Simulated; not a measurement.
A starting guess for Ca:

```xyz
1
Lattice="-2.2400 2.2400 2.2400 2.2400 -2.2400 2.2400 2.2400 2.2400 -2.2400" Properties=species:S:1:pos:R:3 pbc="T T T"
Ca     0.0000     0.0000     0.0000
```

**Question.** What pressure does r²SCAN (plane waves, PAW) find here?

**Answer.** -0.6 GPa.

**Question.** Cell and atoms are relaxed under the start's symmetry. What changes?

**Answer.** The volume shrinks by 3.7 % and the energy changes by -3 meV/atom; space group Im-3m. Structure at the end of this first relaxation, on a coarse k-mesh:
```xyz
1
Lattice="-2.2121 2.2121 2.2121 2.2121 -2.2121 2.2121 2.2121 2.2121 -2.2121" Properties=species:S:1:pos:R:3 pbc="T T T"
Ca     0.0000     0.0000     0.0000
```

This is a known high-temperature phase of the composition, computed here at zero pressure and temperature. The r²SCAN relaxation kept the symmetry of its start; whether a distortion lowers the energy is not shown.

Potentials: the earlier of the program's two PAW sets. The files were generated under PBE; for other functionals the program regenerates the frozen cores, and for LDA and PBEsol the local potential too.
